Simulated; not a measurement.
LaC$_{2}$:
Space group I4/mmm (No. 139); a = b = 3.951 Å, c = 6.576 Å, α = β = γ = 90.00°

| atom | site | symmetry | x | y | z |
|---|---|---|---|---|---|
| La | 2a | 4/mmm | 0.0000 | 0.0000 | 0.0000 |
| C | 4e | 4mm | 0.0000 | 0.0000 | 0.4016 |
(The calculation used a cell of 3 atoms; values per cell refer to that cell.)

Relaxed at zero pressure with DFT-PBE with PAW potentials.

Question: The volume is raised by 6 % and shape and atoms relax at that volume. What pressure results, and how do the axes share the change?

Answer: -4.5 GPa; a 2.4 %, b 2.4 %, c 1.1 %; the energy rises by 15 meV/atom.

Question: Give the new structure.

Answer: 
Space group I4/mmm (No. 139); a = 4.045 Å, b = 4.045 Å, c = 6.649 Å, α = 90.00°, β = 90.00°, γ = 90.00°

```json
[
 {"atom": "La", "site": "2a", "symmetry": "4/mmm", "x": "0.0000", "y": "0.0000", "z": "0.0000"},
 {"atom": "C", "site": "4e", "symmetry": "4mm", "x": "0.0000", "y": "0.0000", "z": "0.4025"}
]
```

The phase is kept; no other phase was compared at this pressure.

The workflow started from an entry of the Crystallography Open Database (COD). Whether it is the stable phase at ambient conditions was not checked. The PBE relaxation kept the symmetry of its start; whether a distortion lowers the energy is not shown. Spin–orbit coupling is left out wherever it is not named.

Potentials: the later of the program's two PAW sets.
